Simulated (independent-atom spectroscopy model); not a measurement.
# X-ray reflectivity of HfO₂ / W / Al₂O₃ / SrTiO₃

Simulated: specular X-ray reflectivity by Parratt recursion with Névot-Croce roughness and Henke factors; no beam divergence or background; θ is the grazing angle of incidence, not 2θ. Photon energy 8047.8 eV; layers from the top.

```csv
layer,density (g/cm³),thickness (nm),roughness of its top (nm)
HfO₂,9.17,15.7,0.39
W,16.93,2.24,0.75
Al₂O₃,3.84,6.55,0.26
SrTiO₃,5.12,substrate,0.8
```

| θ (°) | log₁₀ R |
| --- | --- |
| 0.09 | -0.01 |
| 0.13 | -0.02 |
| 0.17 | -0.03 |
| 0.21 | -0.04 |
| 0.25 | -0.05 |
| 0.29 | -0.06 |
| 0.33 | -0.09 |
| 0.37 | -0.16 |
| 0.41 | -0.41 |
| 0.45 | -2.15 |
| 0.49 | -0.89 |
| 0.53 | -0.83 |
| 0.57 | -1.23 |
| 0.61 | -2.45 |
| 0.65 | -1.74 |
| 0.69 | -1.39 |
| 0.73 | -1.42 |
| 0.77 | -1.72 |
| 0.81 | -2.40 |
| 0.85 | -2.61 |
| 0.89 | -2.04 |
| 0.93 | -1.87 |
| 0.97 | -1.95 |
| 1.01 | -2.29 |
| 1.05 | -2.94 |
| 1.09 | -2.87 |
| 1.13 | -2.45 |
| 1.17 | -2.35 |
| 1.21 | -2.48 |
| 1.25 | -2.86 |
| 1.29 | -3.64 |
| 1.33 | -3.44 |
| 1.37 | -2.98 |
| 1.41 | -2.85 |
| 1.45 | -2.97 |
| 1.49 | -3.35 |
| 1.53 | -4.23 |
| 1.57 | -3.90 |
| 1.61 | -3.39 |
| 1.65 | -3.27 |
| 1.69 | -3.40 |
| 1.73 | -3.84 |
| 1.77 | -4.87 |
| 1.81 | -4.17 |
| 1.85 | -3.72 |
| 1.89 | -3.63 |
| 1.93 | -3.78 |
| 1.97 | -4.24 |
| 2.01 | -5.15 |
| 2.05 | -4.40 |

The reflectivity stays below one half from 0.41° on. Away from its ends the grid shows 8 minima deeper than 0.02 in log₁₀ R, and log₁₀ R is -4.4 at 2.05°.
